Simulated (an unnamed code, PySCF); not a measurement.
# F4S (SMILES FS(F)(F)F): properties at several levels of theory

```
quantity                             value                                                                                         level  conditions
--------------------------  --------------  --------------------------------------------------------------------------------------------  ----------
dipole moment                       0.67 D                                                                          PBE/def2-TZVP, PySCF         [1]
dipole moment                       0.75 D                                                                          PBE/def2-TZVP, PySCF         [2]
dipole moment                       0.77 D                                                                       r2SCAN/def2-TZVP, PySCF         [2]
dipole moment                       0.69 D                                                                       r2SCAN/def2-TZVP, PySCF         [1]
highest occupied level            -8.30 eV                                                                          PBE/def2-TZVP, PySCF         [1]
highest occupied level            -8.41 eV                                                                          PBE/def2-TZVP, PySCF         [2]
highest occupied level            -8.78 eV                                                                       r2SCAN/def2-TZVP, PySCF         [2]
highest occupied level            -8.67 eV                                                                       r2SCAN/def2-TZVP, PySCF         [1]
mean static polarisability      26.1 bohr³                                                                          PBE/def2-TZVP, PySCF         [2]
mean static polarisability      25.6 bohr³                                                                          PBE/def2-TZVP, PySCF         [1]
mean static polarisability      24.9 bohr³                                                                       r2SCAN/def2-TZVP, PySCF         [1]
mean static polarisability      25.3 bohr³                                                                       r2SCAN/def2-TZVP, PySCF         [2]
orbital gap                        5.02 eV                                                                          PBE/def2-TZVP, PySCF         [2]
orbital gap                        5.09 eV                                                                          PBE/def2-TZVP, PySCF         [1]
orbital gap                        5.47 eV                                                                       r2SCAN/def2-TZVP, PySCF         [2]
orbital gap                        5.56 eV                                                                       r2SCAN/def2-TZVP, PySCF         [1]
atomisation energy          334.0 kcal/mol  CCSD(T)/CBS(cc-pV(Q+d)Z,cc-pV(5+d)Z) + [CCSDT(Q) - CCSD(T)]/cc-pV(D+d)Z + core + X2C, unnamed        [3]
```

[1] gas phase, geometry PBE0-D3(BJ)/def2-SVP. [2] gas phase, geometry TPSSh-D3(BJ)/def2-SVP. [3] electronic, to ground-state atoms. No spin-orbit coupling.

Each value carries the errors of the level beside it; levels differ from row to row.

The unnamed code is a first-principles code.
